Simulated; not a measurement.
Ge3N4:
```cif
data_Ge6N8
_chemical_formula_sum 'Ge6 N8'
_space_group_name_H-M_alt 'P63/m'
_space_group_IT_number 176
_space_group_name_Hall '-P 6c'
_cell_length_a 7.99104
_cell_length_b 7.99104
_cell_length_c 3.05963
_cell_angle_alpha 90.000
_cell_angle_beta 90.000
_cell_angle_gamma 120.000
loop_
_atom_site_label
_atom_site_type_symbol
_atom_site_symmetry_multiplicity
_atom_site_Wyckoff_symbol
_atom_site_fract_x
_atom_site_fract_y
_atom_site_fract_z
_atom_site_occupancy
Ge1 Ge 6 h 0.23736 0.40661 0.25000 1
N1 N 2 c 0.33333 0.66667 0.25000 1
N2 N 6 h 0.33044 0.02557 0.25000 1
```

Relaxed at zero pressure with plane-wave PAW LDA.

### Question
The volume is raised by 3 % and shape and atoms relax at that volume. What pressure results, and how do the axes share the change?

### Answer
-5.5 GPa; a 1.0 %, b 1.0 %, c 0.9 %; the energy rises by 6 meV/atom.

### Question
The gap sampled on the k-mesh is 2.37 eV before. And after?

### Answer
2.05 eV.

### Question
Give the new structure.

### Answer

Space group P6₃/m (No. 176); a = b = 8.0744 Å, c = 3.0867 Å, α = β = 90.00°, γ = 120.00°

```csv
atom,site,symmetry,x,y,z
Ge,6h,m..,0.2347,0.4065,0.2500
N,2c,-6..,0.3333,0.6667,0.2500
N,6h,m..,0.3311,0.0281,0.2500
```

The phase is kept; no other phase was compared at this pressure.

Space group P6_3/m. The LDA relaxation kept the symmetry of its start; of distortions, only those at the zone centre were tested, and only for the zero-pressure cell. Scalar-relativistic: spin–orbit coupling is off unless named, which matters more the heavier the elements.

Potentials: the later of the program's two PAW sets.
